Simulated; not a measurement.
HfO$_{2}$ in space group P4_2/nmc (No. 137; Hf on 2a, O on 4d) under volume change, plane-wave PAW LDA, shape and atoms relaxed at each volume.

```tsv
V (Å³/atom)	E − E(relaxed) (meV/atom)	P (GPa)	gap on the k-mesh (eV)
9.686	71.4	26.29	4.28
10.005	29.6	15.87	4.35
10.324	6.9	7.19	4.42
10.644	0.0	-0.01	4.49
10.963	6.1	-5.90	4.54
11.282	22.8	-10.66	4.55
11.602	47.9	-14.43	4.56
```

Q: What does a third-order Birch–Murnaghan fit give for V₀, B₀ and B′?

A: V₀ = 10.64 Å³/atom, B₀ = 214 GPa, B′ = 5.6.

Q: How does the gap respond to pressure on average, taking a straight-line fit of the gap against ln V over all seven volumes?

A: dE_g/d ln V ≈ 1.6 eV, and since dE_g/dP = −(dE_g/d ln V)/B₀ near V₀, the gap narrows under pressure (for the gap sampled on this mesh). This is an average: the gap changes faster under compression and flattens on expansion.

This is a known high-temperature phase of the composition, computed here at zero temperature. Symmetry was held in the LDA relaxation; phonons on a q-mesh show no instability. No spin polarisation was allowed. Spin–orbit coupling is left out wherever it is not named.

Potentials: the earlier of the program's two PAW sets. The files were generated under PBE; for other functionals the program regenerates the frozen cores, and for LDA and PBEsol the local potential too.
